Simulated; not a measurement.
Ga₂O₃ (corundum, R-3c) under volume change, plane-wave PAW PBEsol, shape and atoms relaxed at each volume.

```
V (Å³/atom)  E − E(relaxed) (meV/atom)  P (GPa)  gap on the k-mesh (eV)
-----------  -------------------------  -------  ----------------------
8.836                             63.5    25.34                    3.72
9.127                             26.7    15.50                    3.36
9.419                              6.3     7.13                    3.03
9.710                              0.0     0.00                    2.70
10.001                             5.7    -6.05                    2.40
10.292                            21.4   -11.18                    2.11
10.584                            45.8   -15.53                    1.84
```

**Question.** What does a third-order Birch–Murnaghan fit give for V₀, B₀ and B′?

**Answer.** V₀ = 9.71 Å³/atom, B₀ = 218 GPa, B′ = 4.4.

**Question.** How does the gap respond to pressure near equilibrium?

**Answer.** dE_g/d ln V ≈ -10.4 eV, so dE_g/dP = −(dE_g/d ln V)/B₀ ≈ 48 meV/GPa (for the gap sampled on this mesh).

The cell was relaxed with PBEsol under the symmetry of its start. Scalar-relativistic: spin–orbit coupling is off unless named, which matters more the heavier the elements.

Potentials: the earlier of the program's two PAW sets. The files were generated under PBE; for other functionals the program regenerates the frozen cores, and for LDA and PBEsol the local potential too.
